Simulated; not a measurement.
## ScH3Br3N: checking a database structure before trusting its electric field gradients

The cell is a refined structure from the COD, atoms as given.

```cif
data_ScH3Br3N
_symmetry_space_group_name_H-M 'P-1'
_symmetry_Int_Tables_number 2
_cell_length_a 7.3920
_cell_length_b 9.5510
_cell_length_c 9.5780
_cell_angle_alpha 73.070
_cell_angle_beta 77.820
_cell_angle_gamma 80.040
loop_
_atom_site_label
_atom_site_type_symbol
_atom_site_symmetry_multiplicity
_atom_site_Wyckoff_symbol
_atom_site_fract_x
_atom_site_fract_y
_atom_site_fract_z
Sc1 Sc 2 i 0.9200 0.3044 0.0589
Sc3 Sc 2 i 0.5989 0.1934 0.4489
H5 H 2 i 0.6128 0.2399 0.9952
H7 H 2 i 0.7496 0.1110 0.9937
H9 H 2 i 0.7558 0.2382 0.8655
H11 H 2 i 0.2297 0.2633 0.5101
H13 H 2 i 0.3114 0.3906 0.5117
H15 H 2 i 0.3010 0.2638 0.6402
Br17 Br 2 i 0.2151 0.1804 0.9346
Br19 Br 2 i 0.9005 0.5420 0.8316
Br21 Br 2 i 0.9111 0.0800 0.3005
Br23 Br 2 i 0.5984 0.4168 0.2069
Br25 Br 2 i 0.5875 0.9514 0.6713
Br27 Br 2 i 0.7678 0.3163 0.5759
N29 N 2 i 0.7310 0.2089 0.9640
N31 N 2 i 0.3178 0.2928 0.5417
```

One atom of each set is listed.

Level of theory: DFT, PBE, plane waves and PAW, scalar-relativistic, 420 eV cutoff, Γ-centred 4×3×3 k-points, Fermi–Dirac smearing 0.02 eV.

Question: Do the atoms and the cell lie near the calculated equilibrium?

Answer: No. The largest force is 8.6 eV/Å, on atom 7 (H: 1 N at 0.89 Å), and the pressure is 9.2 GPa. Bonds to hydrogen as short as 0.89 Å are the usual result of locating hydrogen with X-rays, and they can account for much of this: hydrogen has to be relaxed before the gradients can be taken for those of the compound.

Timing: the run behind this (32 atoms in its input) took 3.3 min on one thread of Arm Neoverse V1, with a peak memory of 1.4 GiB. Launch command: `dft run input.yaml --threads 1 --pin off --max-ram 3072MiB --backend cpu --events-out ev --progress --plain --runs-dir out`. The host was shared, and the program was a development build.
